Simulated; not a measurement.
**Structure search for La3Sn3Pt2**

Theory: DFT PBE, scalar-relativistic, plane waves, PAW. Settings: cutoff 420 eV, Γ-centred meshes spaced at most about 0.3 Å⁻¹, and about 0.25 Å⁻¹ or finer for metals (2π included), Gaussian smearing. No spin polarisation.

Energies over the elements count from the elements' standard structures at the same level, with no fitted energy shifts. The references include grey tin.

All energies are static (0 K, no zero-point motion). Only the structures computed here compete, so a lower one can exist. The k mesh leaves some 4 meV/atom of noise in the energy of each metallic cell. Spin–orbit coupling, which can matter for Pt, is left out.

Invented guesses were relaxed alike, and ends that match in structure were merged. ΔE counts from the first row. Coordination counts all near atoms (those within 1.25 times the shortest distance at each site; a plus sign parts nearer from farther groups; a slash parts the counts of unlike sites).

| # | reached from | type and space group | atoms | Å³/atom | coordination | ΔE (meV/atom) | gap on mesh (eV) |
| --- | --- | --- | --- | --- | --- | --- | --- |
| 1 | La2In3Sn3 type (Pmmm) | Pmmm (No. 47) | 8 | 26.4 | La 12/8+4, Sn 12/8+4, Pt 12 | 0 | 0.00 |
| 2 | Mn3Fe3Ge2 type (P-6m2) | P-6m2 (No. 187) | 8 | 28.2 | La 2+6, Sn 8, Pt 6 | 21 | 0.00 |
| 3 | K3Sb2Au3 type (R-3m) | R-3m (No. 166) | 8 | 26.7 | La 1/18, Sn 6+4, Pt 4 | 25 | 0.00 |
| 4 | Fe3Ni3Pt2 type (Pmmm) | Pmmm (No. 47) | 8 | 26.0 | La 12, Sn 12, Pt 12 | 32 | 0.00 |

The lowest: Space group Pmmm (No. 47), orthorhombic, a = 4.357 Å, b = 4.814 Å, c = 10.066 Å. La on a site of symmetry mm2 has 6 Sn at 3.23–3.43 Å, 4 Pt at 3.28 Å, 2 La at 3.58 Å and 2 La at 4.36 Å; around La on a site of symmetry mmm lie 4 Pt at 3.10 Å, 4 Sn at 3.25 Å, 4 La at 3.58 Å and 2 La at 4.36 Å; around Sn on its first site lie 4 Sn at 3.25 Å, 4 La at 3.39 Å and 4 Pt at 3.57 Å; around Sn on its second site lie 8 La at 3.25–3.43 Å and 4 Pt at 3.26 Å; Pt has 6 La at 3.10–3.28 Å, 2 Sn at 3.26 Å and 4 Sn at 3.57–3.72 Å; 1 more site not described. Its energy over the elements is −0.69 eV/atom. A negative formation energy is needed for stability but isn't enough: competing phases decide. An observed structure of this formula, if there is one, may be missing.

```
La Sn Pt
1.0
     4.35662    0.00000    0.00000
     0.00000    4.81404    0.00000
     0.00000    0.00000   10.06595
La Sn Pt
3 3 2
Direct
  0.50000 0.50000 0.73659
  0.50000 0.50000 0.26341
  0.50000 0.00000 0.00000
  0.50000 0.00000 0.50000
  0.00000 0.50000 0.00000
  0.00000 0.50000 0.50000
  0.00000 0.00000 0.78130
  0.00000 0.00000 0.21870
```

The second: Space group P-6m2 (No. 187), hexagonal, a = 7.777 Å, c = 4.306 Å. Around La lie 2 Pt at 3.02 Å, 4 Sn at 3.35 Å, 2 La at 3.68 Å, 2 Pt at 3.89 Å and 4 La at 4.10–4.31 Å; Sn is surrounded by 2 Pt at 2.79 Å, 2 Sn at 3.06 Å and 4 La at 3.35 Å; around Pt on its first site lie 6 La at 3.02 Å; around Pt on its second site lie 6 Sn at 2.79 Å. Counting all near atoms, the first has La 12/8+4, Sn 12/8+4, Pt 12 and the second has La 2+6, Sn 8, Pt 6. Cells relaxed within their symmetry can be saddle points.

```yaml
crystal:
  lattice:
    - [7.77707, 0.00000, 0.00000]
    - [-3.88853, 6.73514, 0.00000]
    - [0.00000, 0.00000, 4.30642]
  atoms:
    - { symbol: La, position: [0.68496, 0.84248, 0.00000] }
    - { symbol: La, position: [0.15752, 0.84248, 0.00000] }
    - { symbol: La, position: [0.15752, 0.31504, 0.00000] }
    - { symbol: Sn, position: [0.92905, 0.46452, 0.50000] }
    - { symbol: Sn, position: [0.53548, 0.46452, 0.50000] }
    - { symbol: Sn, position: [0.53548, 0.07095, 0.50000] }
    - { symbol: Pt, position: [0.00000, 0.00000, 0.50000] }
    - { symbol: Pt, position: [0.66667, 0.33333, 0.00000] }
```

Some types were kept out of the candidates beforehand, so the set may lack a known form.
